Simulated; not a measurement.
A: B$_{6}$P (space group R-3m), a = b = 5.970 Å, c = 11.789 Å, α = β = 90.00°, γ = 120.00°
B: ZrGeS (space group P4/nmm), a = b = 3.6019 Å, c = 7.9879 Å, α = β = γ = 90.00°
C: GeAs (space group C2/m), a = 15.231 Å, b = 3.824 Å, c = 9.393 Å, α = 90.00°, β = 99.33°, γ = 90.00°

Scan: energy against volume (even scaling of the relaxed cell, symmetry kept). One method and one kind of scan serve all of them; meshes and ranges differ. All were relaxed with their symmetry unable to fall. GeAs is known as a layered crystal in this space group; the cell here was made by putting its elements on the sites of a known structure type and relaxing it. This structure of B6P comes from the Materials Project and wasn't matched to a measured cell, so whether it has been observed is unchecked. ZrGeS is run without spin polarisation.

Problem. Order them by bulk modulus at fixed cell shape (fitted) (lowest first) at the level PBEsol (plane waves to 420 eV, PAW, scalar-relativistic).

Solution. C (48.4 GPa), B (132 GPa), A (206 GPa)

(Under strain, the slope of the energy per volume gives the stress and its curvature an elastic modulus.)
